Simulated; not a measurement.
YP:
```
YP
1.0
    0.00000     2.83514     2.83514
    2.83514     0.00000     2.83514
    2.83514     2.83514     0.00000
Y P
1 1
Direct
  0.00000   0.00000   0.00000
  0.50000   0.50000   0.50000
```

Relaxed with PBE.

Q: Which orbitals make up the states near the Fermi level at the PBE level (PAW)?

A: Within 0.5 eV of the Fermi level: P 3p 51 %, Y 4d 46 %. Projections are on Löwdin-orthogonalised atomic valence shells; empty p or d shells of many metals are not among them.

Q: Tabulate the density of states.

A: States/eV per cell of 2 atoms, in 0.25 eV bins, energy from the Fermi level.

```csv
E (eV),total,Y 4d,P 3p,Y 5s
-7.85,0.00,0.00,0.00,0.00
-7.60,0.00,0.00,0.00,0.00
-7.35,0.00,0.00,0.00,0.00
-7.10,0.00,0.00,0.00,0.00
-6.85,0.00,0.00,0.00,0.00
-6.60,0.00,0.00,0.00,0.00
-6.35,0.00,0.00,0.00,0.00
-6.10,0.00,0.00,0.00,0.00
-5.85,0.00,0.00,0.00,0.00
-5.60,0.00,0.00,0.00,0.00
-5.35,0.00,0.00,0.00,0.00
-5.10,0.00,0.00,0.00,0.00
-4.85,0.00,0.00,0.00,0.00
-4.60,0.00,0.00,0.00,0.00
-4.35,0.00,0.00,0.00,0.00
-4.10,0.19,0.05,0.10,0.03
-3.85,0.47,0.13,0.26,0.06
-3.60,0.80,0.21,0.46,0.10
-3.35,1.40,0.35,0.83,0.17
-3.10,1.64,0.37,1.02,0.18
-2.85,1.54,0.29,1.03,0.14
-2.60,1.13,0.18,0.83,0.05
-2.35,0.89,0.21,0.61,0.02
-2.10,2.83,0.84,1.85,0.02
-1.85,4.38,1.54,2.73,0.02
-1.60,3.04,1.02,1.94,0.01
-1.35,2.05,0.64,1.35,0.01
-1.10,1.52,0.43,1.05,0.00
-0.85,1.14,0.27,0.84,0.00
-0.60,0.53,0.13,0.38,0.00
-0.35,0.26,0.07,0.19,0.00
-0.10,0.20,0.08,0.12,0.00
0.15,0.20,0.11,0.08,0.00
0.40,0.22,0.16,0.06,0.00
0.65,0.31,0.23,0.07,0.00
0.90,0.41,0.30,0.08,0.00
1.15,0.51,0.38,0.10,0.01
1.40,0.65,0.50,0.11,0.01
1.65,0.82,0.64,0.12,0.01
1.90,0.91,0.71,0.12,0.02
2.15,1.03,0.80,0.13,0.02
2.40,1.21,0.94,0.14,0.03
2.65,1.46,1.14,0.15,0.04
2.90,1.49,1.18,0.13,0.05
3.15,1.66,1.32,0.13,0.05
3.40,1.96,1.54,0.16,0.06
3.65,2.25,1.77,0.18,0.08
3.90,2.60,2.01,0.20,0.13
4.15,3.06,2.35,0.25,0.20
4.40,3.62,2.70,0.32,0.32
4.65,2.65,1.91,0.26,0.27
```

Space group Fm-3m (rock salt). The workflow started from a Materials Project entry (that database holds measured and hypothetical structures alike); the Crystallography Open Database files this formula in space group No. 225, but the cells were not matched. Whether it is the stable phase at ambient conditions was not checked. The cell was relaxed with PBE under the symmetry of its start; its stability against distortions is not shown here. The run is not spin-polarised. Spin–orbit coupling is left out wherever it is not named.

Potentials: the later of the program's two PAW sets.
